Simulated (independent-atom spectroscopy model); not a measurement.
# X-ray reflectivity of MoSe₂ / MgO / B₄C / GaN

Model calculation of the specular X-ray reflectivity by Parratt recursion with Névot-Croce roughness and Henke factors; no beam divergence or background; θ is the grazing angle of incidence, not 2θ. Photon energy 8047.8 eV; layers from the top.

| layer | density (g/cm³) | thickness (nm) | roughness of its top (nm) |
| --- | --- | --- | --- |
| MoSe₂ | 6.58 | 10.4 | 0.57 |
| MgO | 3.12 | 3.38 | 0.87 |
| B₄C | 2.45 | 41.6 | 0.23 |
| GaN | 6.15 | substrate | 0.43 |

| θ (°) | log₁₀ R |
| --- | --- |
| 0.07 | -0.01 |
| 0.09 | -0.01 |
| 0.11 | -0.01 |
| 0.13 | -0.02 |
| 0.15 | -0.02 |
| 0.17 | -0.02 |
| 0.19 | -0.03 |
| 0.21 | -0.03 |
| 0.23 | -0.05 |
| 0.25 | -0.05 |
| 0.27 | -0.21 |
| 0.29 | -0.06 |
| 0.31 | -0.12 |
| 0.33 | -0.08 |
| 0.35 | -0.20 |
| 0.37 | -0.68 |
| 0.39 | -0.59 |
| 0.41 | -0.56 |
| 0.43 | -1.04 |
| 0.45 | -1.54 |
| 0.47 | -1.17 |
| 0.49 | -1.52 |
| 0.51 | -3.30 |
| 0.53 | -1.74 |
| 0.55 | -1.81 |
| 0.57 | -3.08 |
| 0.59 | -2.03 |
| 0.61 | -1.76 |
| 0.63 | -2.15 |
| 0.65 | -2.69 |
| 0.67 | -1.99 |
| 0.69 | -1.95 |
| 0.71 | -2.46 |
| 0.73 | -2.69 |
| 0.75 | -2.16 |
| 0.77 | -2.21 |
| 0.79 | -2.85 |
| 0.81 | -2.88 |
| 0.83 | -2.42 |
| 0.85 | -2.56 |
| 0.87 | -3.45 |
| 0.89 | -3.19 |
| 0.91 | -2.77 |
| 0.93 | -3.06 |
| 0.95 | -5.33 |
| 0.97 | -3.20 |
| 0.99 | -3.00 |
| 1.01 | -3.54 |
| 1.03 | -3.85 |
| 1.05 | -3.02 |

The reflectivity stays below one half from 0.37° on. Away from its ends the grid shows 12 minima deeper than 0.02 in log₁₀ R, and log₁₀ R is -3.0 at 1.05°. Above the critical angle this step would barely resolve the fastest fringes.
